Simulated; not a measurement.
**AlSiCN, first-principles data**

AlSiCN:
Space group P3m1 (No. 156); a = b = 3.110 Å, c = 20.061 Å, α = β = 90.00°, γ = 120.00°

```json
[
 {"atom": "Al", "site": "1b", "symmetry": "3m.", "x": "0.3333", "y": "0.6667", "z": "0.0021"},
 {"atom": "N", "site": "1b", "symmetry": "3m.", "x": "0.3333", "y": "0.6667", "z": "0.1001"},
 {"atom": "Al", "site": "1c", "symmetry": "3m.", "x": "0.6667", "y": "0.3333", "z": "0.1245"},
 {"atom": "N", "site": "1c", "symmetry": "3m.", "x": "0.6667", "y": "0.3333", "z": "0.2223"},
 {"atom": "Al", "site": "1b", "symmetry": "3m.", "x": "0.3333", "y": "0.6667", "z": "0.2466"},
 {"atom": "N", "site": "1b", "symmetry": "3m.", "x": "0.3333", "y": "0.6667", "z": "0.3446"},
 {"atom": "Al", "site": "1c", "symmetry": "3m.", "x": "0.6667", "y": "0.3333", "z": "0.3689"},
 {"atom": "N", "site": "1c", "symmetry": "3m.", "x": "0.6667", "y": "0.3333", "z": "0.4685"},
 {"atom": "Si", "site": "1b", "symmetry": "3m.", "x": "0.3333", "y": "0.6667", "z": "0.4991"},
 {"atom": "C", "site": "1b", "symmetry": "3m.", "x": "0.3333", "y": "0.6667", "z": "0.5905"},
 {"atom": "Si", "site": "1c", "symmetry": "3m.", "x": "0.6667", "y": "0.3333", "z": "0.6242"},
 {"atom": "C", "site": "1c", "symmetry": "3m.", "x": "0.6667", "y": "0.3333", "z": "0.7167"},
 {"atom": "Si", "site": "1b", "symmetry": "3m.", "x": "0.3333", "y": "0.6667", "z": "0.7502"},
 {"atom": "C", "site": "1b", "symmetry": "3m.", "x": "0.3333", "y": "0.6667", "z": "0.8427"},
 {"atom": "Si", "site": "1c", "symmetry": "3m.", "x": "0.6667", "y": "0.3333", "z": "0.8767"},
 {"atom": "C", "site": "1c", "symmetry": "3m.", "x": "0.6667", "y": "0.3333", "z": "0.9677"}
]
```

Space group P3m1 (No. 156); conventional cell a = b = 3.110 Å, c = 20.061 Å, α = β = 90.00°, γ = 120.00°.

Method: PBEsol (plane waves, PAW). Structure relaxed to zero pressure with the same functional. Other levels are named where they apply.

Cell and energy:

```json
{
 "volume_per_atom": "10.50 Å³",
 "density": "3.21 g/cm³",
 "Formation energy from the elements (no fitted shifts)": "-0.67 eV/atom"
}
```

Electronic structure:

```json
{
 "electronic_character": "metallic (no gap)",
 "Density of states at the Fermi level": "0.09 states/eV per atom (mean over ±0.08 eV)"
}
```

Mechanics:

```json
{
 "Bulk modulus (Birch–Murnaghan fit)": "199 GPa",
 "Pressure derivative B′": "3.8"
}
```

Phonons:

```json
{
  "highest_zone_centre_frequency": "933 cm⁻¹",
  "zone_centre_stability": "no imaginary mode at Γ"
}
```

The start of the workflow was typed in or built on a structure type; the Crystallography Open Database copy checked does not list it. Its standing as an ambient phase is unchecked. The cell was relaxed with PBEsol under the symmetry of its start. As this level gives no gap, phonon frequencies hold no LO–TO term and depend on the k-mesh and smearing (Fermi–Dirac, 0.1 eV here). The references are the lowest solids computed at this level, not always the standard phases (solids in place of the gases).

Potentials: the earlier of the program's two PAW sets. The files were generated under PBE; for other functionals the program regenerates the frozen cores, and for LDA and PBEsol the local potential too.
